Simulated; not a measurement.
Fe2OSTe:
```
Fe2OSTe
1.0
    3.80724     0.00000     0.00000
    0.00000     3.80724     0.00000
    0.00000     0.00000    33.00000
O Fe Te S
1 2 1 1
Cartesian
  0.00000   0.00000  16.15467
  1.90362   0.00000  16.26257
  0.00000   1.90362  16.26257
  1.90362   1.90362  18.16504
  1.90362   1.90362  14.83496
```
The run is spin-polarised; directions of the spins, atom by atom: 0 ↑ ↑ 0 0.
The layer is periodic in x and y and isolated along z.

Relaxed with PBE. Special points in fractions of this cell's reciprocal vectors: M (0.500, 0.500, 0.000); Γ (0.000, 0.000, 0.000); X (0.000, 0.500, 0.000).

### Question
List the band energies nearest the Fermi level at these points for the unnamed program at the PBE level (PAW).

### Answer
In eV from the Fermi level; about four levels below and three above (degenerate sets whole), none deeper than 8.9 eV; points with the same levels are listed once.

```json
[
 {"k": "M ↑", "below": "-2.00 -1.06 -1.06 -0.75", "above": "1.35 1.35 1.48"},
 {"k": "Γ ↑", "below": "-1.37 -1.10 -1.10 -1.06", "above": "0.07 1.16 1.16"},
 {"k": "X ↑", "below": "-1.55 -1.31 -0.89 -0.46", "above": "0.27 1.14 1.37"},
 {"k": "M ↓", "below": "-3.23 -3.23 -2.50 -1.11 -1.11", "above": "0.08 0.34 0.95 0.95"},
 {"k": "Γ ↓", "below": "-1.12 -1.12 -0.60 -0.27 -0.04", "above": "0.08 0.08 1.17"},
 {"k": "X ↓", "below": "-1.99 -0.64 -0.58 -0.45", "above": "0.49 0.63 0.65"}
]
```

Space group P4mm (V2Se2O-type). The layer was typed in or built on a layer type; whether it exists free-standing was not checked. The PBE relaxation kept the symmetry of its start; its stability against distortions is not shown here. Magnetic state: ferromagnetic, chosen from 3 collinear starts compared on coarse meshes (ties went to the first, and starts can fall back to one state), not a proven ground state. No Hubbard U is applied. The compound may be a true metal, but semilocal functionals without U, or a wrong spin order, can also close a gap. Spin–orbit coupling is left out wherever it is not named.

Potentials: the later of the program's two PAW sets.
